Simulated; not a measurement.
Ta2H2NO2:
```yaml
crystal:
  lattice:
    - [2.92753, 0.00000, 0.00000]
    - [-1.46376, 2.53531, 0.00000]
    - [0.00000, 0.00000, 42.00000]
  atoms:
    - { symbol: H, position: [0.33333, 0.66667, 0.40800] }
    - { symbol: O, position: [0.33333, 0.66667, 0.43148] }
    - { symbol: Ta, position: [0.66667, 0.33333, 0.46602] }
    - { symbol: N, position: [0.00000, 0.00000, 0.50000] }
    - { symbol: Ta, position: [0.33333, 0.66667, 0.53398] }
    - { symbol: O, position: [0.66667, 0.33333, 0.56852] }
    - { symbol: H, position: [0.66667, 0.33333, 0.59200] }
```
Free-standing layer in the xy plane with vacuum along z and no interaction between images.

In-plane strain on the PBE-relaxed layer, atoms relaxed; plane-wave PAW PBE. Strained cells keep their symmetry and size, so buckling under compression is not allowed; words on stability below refer to the unstrained layer.

| strain x / y (%) | ΔE (meV/atom) | tension xx (N/m) | tension yy (N/m) | thickness (Å) | work function (eV) |
|---|---|---|---|---|---|
| -4 / -4 | ___ | ___ | ___ | ___ | ___ |
| -2 / -2 | 9.2 | -7.35 | -7.35 | 7.82 | 2.43 |
| -1 / 0 | ___ | ___ | ___ | ___ | ___ |
| 0 / 0 | 0.0 | 0.01 | 0.01 | 7.73 | 2.50 |
| 1 / 0 | 0.7 | 2.20 | 1.02 | 7.70 | 2.52 |
| 2 / 2 | 8.3 | 5.83 | 5.83 | 7.63 | 2.57 |
| 4 / 4 | 29.7 | 9.41 | 9.41 | 7.50 | 2.65 |

Q: What belongs in the gaps?

A: 
- -4 / -4, ΔE (meV/atom): 39.9
- -4 / -4, tension xx (N/m): -17.05
- -4 / -4, tension yy (N/m): -17.05
- -4 / -4, thickness (Å): 7.91
- -4 / -4, work function (eV): 2.36
- -1 / 0, ΔE (meV/atom): 0.8
- -1 / 0, tension xx (N/m): -2.27
- -1 / 0, tension yy (N/m): -1.08
- -1 / 0, thickness (Å): 7.75
- -1 / 0, work function (eV): 2.49

Space group P-3m1 (M2XT2 MXene (fcc sites)-type). The layer was typed in or built on a layer type; whether it exists free-standing was not checked. Symmetry was held in the PBE relaxation; its stability against distortions is not shown here. The workflow began spin-polarised and lost its moments. Scalar-relativistic: spin–orbit coupling is off unless named, which matters more the heavier the elements.

Potentials: the later of the program's two PAW sets.
